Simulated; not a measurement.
FeS2 (pyrite type, space group Pa-3)

```
FeS2
1.0
    5.40284     0.00000     0.00000
    0.00000     5.40284     0.00000
    0.00000     0.00000     5.40284
Fe S
4 8
Direct
  0.00000   0.00000   0.00000
  0.50000   0.50000   0.00000
  0.00000   0.50000   0.50000
  0.50000   0.00000   0.50000
  0.38500   0.38500   0.38500
  0.88500   0.11500   0.61500
  0.61500   0.88500   0.11500
  0.11500   0.61500   0.88500
  0.61500   0.61500   0.61500
  0.11500   0.88500   0.38500
  0.38500   0.11500   0.88500
  0.88500   0.38500   0.11500
```

The slice is a {210} plane (indices of the conventional cell) through the point (0.000, 0.000, 0.000) (fractional), spanned by u = [100] and v = [021] in vectors of this cell: u (5.40 Å) and v (12.08 Å, at 90° to u). It covers one period; positions are fractions (u, v).

All values below come from r2SCAN (plane waves to 500 eV, PAW, scalar-relativistic). k mesh 5×5×5. Near the nuclei the fields are pseudised (PAW); where an atom keeps semicore shells as valence, they peak there. FeS2 is run without spin polarisation. FeS2 was relaxed with its symmetry unable to fall.

Sketch the valence electron density on this plane as a map.


```
|##++::..::::----::::++|
|::--::..  ..::::....::|
|--==--::    ....    ..|
|--------....::::..  ..|
|--====::..::----::  ..|
|::--::..  ::----::....|
|......    ........  ..|
|::..              ..::|
|--..    ....    ::--==|
|==::    ..::::::--==--|
|==::....--****----==--|
|------::==@@@@==::----|
|==--==----****--....::|
|==--==--::::::..    ::|
|--==--::    ....    ..|
|::::..              ..|
|....  ........    ....|
|::....::----::  ..::--|
|--..  ::----::..::====|
|--..  ..::::....------|
|--..    ....    ::--==|
|::::....::::..  ..::--|
|##++::::----::::..::++|
|@@##::::--------::::##|
```
Scale: ten equal steps from -1.07 (start of ' ') to 1.55 (end of '@'), in the order ' .:-=+*#%@'. Values: log₁₀ of the valence density in e/Å³. The map has 11 points along u (two characters each, u = 0 at the left) and 24 along v (v = 0 in the bottom row). The scale is logarithmic, as a density can span decades between atoms and voids.
